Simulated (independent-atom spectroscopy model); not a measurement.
LaGeIr: photon attenuation

Material: LaGeIr, density 9.843 g/cm³ (from a DFT-relaxed cell). Calculated by the mixture rule from the Elam, Ravel and Sieber tables (narrow beam).

| hν (keV) | μ/ρ (cm²/g) | half-value layer (mm) | photo (%) | coherent (%) | incoherent (%) |
| --- | --- | --- | --- | --- | --- |
| 15 | 112.5 | 0.00626 | 97.9 | 2.0 | 0.1 |
| 17.48 | 75.50 | 0.00933 | 97.4 | 2.5 | 0.1 |
| 20.1 | 52.47 | 0.0134 | 96.8 | 3.1 | 0.2 |
| 31 | 16.71 | 0.0421 | 94.0 | 5.4 | 0.6 |
| 40 | 15.70 | 0.0449 | 95.4 | 4.0 | 0.6 |
| 50 | 8.767 | 0.0803 | 93.7 | 5.1 | 1.2 |
| 122.1 | 1.929 | 0.365 | 89.4 | 5.2 | 5.4 |
| 150 | 1.157 | 0.609 | 85.3 | 6.0 | 8.7 |
| 305 | 0.2481 | 2.84 | 58.5 | 7.6 | 33.9 |
| 356 | 0.1910 | 3.69 | 50.8 | 7.4 | 41.8 |
